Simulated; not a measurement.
NaCl:
```yaml
crystal:
  lattice:
    - [3.46065, 0.00000, 0.00000]
    - [0.00000, 3.46065, 0.00000]
    - [0.00000, 0.00000, 3.46065]
  atoms:
    - { symbol: Na, position: [0.00000, 0.00000, 0.00000] }
    - { symbol: Cl, position: [0.50000, 0.50000, 0.50000] }
```

Relaxed with r²SCAN.

Problem. Give charges and volumes of the independent atoms from Bader basins, r²SCAN in a plane-wave PAW code.

Solution. 

| atom | Bader charge (e) | Bader volume (Å³) |
|---|---|---|
| Na1 | +0.89 | 9.7 |
| Cl2 | -0.89 | 31.8 |

Space group Pm-3m (CsCl type). This is a known high-pressure phase of the composition, computed here at zero pressure and temperature. The r²SCAN relaxation kept the symmetry of its start. At this level the phase is dynamically unstable (imaginary phonons).

Potentials: the later of the program's two PAW sets.
